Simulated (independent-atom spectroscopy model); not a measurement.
**Ion backscattering of Cs₃InO₃**

Material: Cs₃InO₃, density 5.246 g/cm³ (from a DFT-relaxed cell). Simulated ion backscattering from a thin film (Rutherford cross sections with L'Ecuyer screening, mean atomic weights, no energy loss or resonances); ideal resolution, and atoms about as light as the ion give no peak.

Conditions: 0.2 MeV ¹H ions, scattering angle 170°.

| energy (keV) | assignment | relative intensity | kinematic factor | cross section (b/sr) |
| --- | --- | --- | --- | --- |
| 155.7 | O | 2.2 | 0.7786 | 2.08 |
| 193.2 | In | 26.7 | 0.9658 | 75.5 |
| 194.1 | Cs | 100.0 | 0.9704 | 94.4 |

Question: How do the shares of the listed intensity compare with the atomic fractions?

Answer: Cs: 77.6 % of the intensity, 42.9 % of the atoms; In: 20.7 % of the intensity, 14.3 % of the atoms; O: 1.7 % of the intensity, 42.9 % of the atoms. The Rutherford cross section grows roughly as Z².
